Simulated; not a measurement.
In the unnamed program at the r²SCAN level (PAW), AlB2 in the hexagonal phase (P6/mmm; Al on 1a, B on 2d) relaxes to a = 2.995 Å, c = 3.262 Å. Against the elements it lies at -0.045 eV/atom, with no fitted shifts.

Electronic character: metallic (no gap).

The bulk modulus is 184 GPa. The relaxed-ion elastic constants in GPa are C11 = 590, C12 = 95.1, C13 = 4.7, C33 = 407, C44 = 44.0. The elastic constants imply a Debye temperature near 1020 K. The highest mode at Γ lies at 987 cm^-1. Bader charges are Al +2.32, B -1.16 e.

The r²SCAN relaxation kept the symmetry of its start; of distortions, only those at the zone centre were tested. As this level gives no gap, shear constants depend on the k-mesh and smearing (Fermi–Dirac, 0.1 eV here). As this level gives no gap, phonon frequencies hold no LO–TO term and depend on the k-mesh and smearing (Fermi–Dirac, 0.1 eV here). On the denser mesh and wider smearing of the elastic run this cell carries a stress of 0.7 GPa. The references are the lowest solids computed at this level, not always the standard phases.

Potentials: the later of the program's two PAW sets.
